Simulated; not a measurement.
ZrO2:
```yaml
crystal:
  lattice:
    - [7.58006, 0.00000, 0.00000]
    - [0.00000, 3.39881, 0.00000]
    - [0.00000, 0.00000, 5.34906]
  atoms:
    - { symbol: Zr, position: [0.83068, 0.25000, 0.14520] }
    - { symbol: Zr, position: [0.16932, 0.75000, 0.85480] }
    - { symbol: Zr, position: [0.66932, 0.75000, 0.64520] }
    - { symbol: Zr, position: [0.33068, 0.25000, 0.35480] }
    - { symbol: O, position: [0.11059, 0.25000, 0.10711] }
    - { symbol: O, position: [0.88941, 0.75000, 0.89289] }
    - { symbol: O, position: [0.38941, 0.75000, 0.60711] }
    - { symbol: O, position: [0.61059, 0.25000, 0.39289] }
    - { symbol: O, position: [0.35855, 0.75000, 0.12804] }
    - { symbol: O, position: [0.64145, 0.25000, 0.87196] }
    - { symbol: O, position: [0.14145, 0.25000, 0.62804] }
    - { symbol: O, position: [0.85855, 0.75000, 0.37196] }
```

Tensor components refer to the Cartesian frame of this cell.

**Question.** Give the high-frequency dielectric tensor and the Born effective charge tensors of the independent atoms from DFPT, LDA (plane waves, PAW).

**Answer.** 
ε∞:
```
4.83  0.00  0.00
0.00  5.26  0.00
0.00  0.00  5.15
```
Z* of atom 1 (Zr), rows: field, columns: displacement, in e:
```
 4.76   0.00  -0.91
 0.00   5.35   0.00
 0.01   0.00   5.13
```
Z* of atom 5 (O), rows: field, columns: displacement, in e:
```
-3.13   0.00  -0.18
 0.00  -2.42   0.00
-0.34   0.00  -2.21
```
Z* of atom 9 (O), rows: field, columns: displacement, in e:
```
-1.62   0.00  -0.71
 0.00  -2.93   0.00
-0.77   0.00  -2.92
```

Space group Pnma. The workflow started from a Materials Project entry (that database holds measured and hypothetical structures alike); the Crystallography Open Database copy checked does not list it. It is not the phase usual at ambient conditions (space group No. 14). The cell was relaxed with LDA under the symmetry of its start; its stability against distortions is not shown here. No spin polarisation was allowed. Scalar-relativistic: spin–orbit coupling is off unless named, which matters more the heavier the elements.

Potentials: the later of the program's two PAW sets.
